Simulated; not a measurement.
hypothetical Ta2N (anti-CdI2 type)

```yaml
crystal:
  lattice:
    - [3.05057, 0.00000, 0.00000]
    - [-1.52528, 2.64187, 0.00000]
    - [0.00000, 0.00000, 4.79877]
  atoms:
    - { symbol: N, position: [0.00000, 0.00000, 0.00000] }
    - { symbol: Ta, position: [0.33333, 0.66667, 0.25528] }
    - { symbol: Ta, position: [0.66667, 0.33333, 0.74472] }
```

Scan: atom 1 (N, nearest neighbour Ta at 2.145 Å; its periodic images, 3.1 Å or more away, move with it) is displaced along Cartesian [110], direction (0.707, 0.707, 0.000) in Cartesian axes, by s. The other atoms stay.

All values below come from PBEsol-D3(BJ) (plane waves to 420 eV, PAW, scalar-relativistic). k mesh 14×14×8 (Γ-centred), Fermi-Dirac smearing 0.05 eV. E stands for the smeared free energy. Stress and pressure are positive under compression. With partly filled bands, energies and forces of such displacements shift with the k mesh and the smearing. F∥ is the force on the atom along that direction. F⊥ is the part of the force across the line. Spin-orbit coupling is left out, though Ta is heavy. Ta2N is run without spin polarisation. Ta2N was placed on the CdI2 prototype; in this space group it isn't among the measured cells at hand, so it is a hypothetical phase, unless it forms under other conditions. Ta2N was relaxed with its symmetry unable to fall. ΔE is measured from the undisplaced structure.

```json
[
 {"s (Å)": "-0.430", "ΔE (meV/cell)": "1458", "F∥ (eV/Å)": "6.901", "|F⊥| (eV/Å)": "1.484", "P (GPa)": "19.4"},
 {"s (Å)": "-0.344", "ΔE (meV/cell)": "926", "F∥ (eV/Å)": "5.460", "|F⊥| (eV/Å)": "0.770", "P (GPa)": "12.4"},
 {"s (Å)": "-0.258", "ΔE (meV/cell)": "518", "F∥ (eV/Å)": "4.044", "|F⊥| (eV/Å)": "0.331", "P (GPa)": "7.0"},
 {"s (Å)": "-0.172", "ΔE (meV/cell)": "229", "F∥ (eV/Å)": "2.677", "|F⊥| (eV/Å)": "0.099", "P (GPa)": "3.1"},
 {"s (Å)": "-0.086", "ΔE (meV/cell)": "57", "F∥ (eV/Å)": "1.329", "|F⊥| (eV/Å)": "0.013", "P (GPa)": "0.8"},
 {"s (Å)": "0.000", "ΔE (meV/cell)": "0", "F∥ (eV/Å)": "0.000", "|F⊥| (eV/Å)": "0.000", "P (GPa)": "0.0"},
 {"s (Å)": "0.086", "ΔE (meV/cell)": "57", "F∥ (eV/Å)": "-1.329", "|F⊥| (eV/Å)": "0.013", "P (GPa)": "0.8"},
 {"s (Å)": "0.172", "ΔE (meV/cell)": "229", "F∥ (eV/Å)": "-2.677", "|F⊥| (eV/Å)": "0.099", "P (GPa)": "3.1"},
 {"s (Å)": "0.258", "ΔE (meV/cell)": "518", "F∥ (eV/Å)": "-4.044", "|F⊥| (eV/Å)": "0.331", "P (GPa)": "7.0"},
 {"s (Å)": "0.344", "ΔE (meV/cell)": "926", "F∥ (eV/Å)": "-5.460", "|F⊥| (eV/Å)": "0.770", "P (GPa)": "12.4"},
 {"s (Å)": "0.430", "ΔE (meV/cell)": "1458", "F∥ (eV/Å)": "-6.901", "|F⊥| (eV/Å)": "1.484", "P (GPa)": "19.4"}
]
```

Summary:

| Quantity | Result |
|---|---|
| Energy at s = 0.430 Å | 1458 meV/cell |
| Force along the line at s = -0.430 Å | 6.90 eV/Å |
| Symmetry of the curve | even: the same for both signs |
| Shape of the curve | a single well with its minimum at or next to zero displacement |
| Force constant k = d²E/ds² at s = 0 (finite differences) | 15.4 eV/Å² |
| Harmonic estimate at the end of the scan | ½ks² = 1426 meV/cell against the computed 1458 meV/cell, so the well is close to harmonic there |

(A displaced cell: forces are minus the slopes of the energy, force constants its curvatures, and phonons follow from these.)
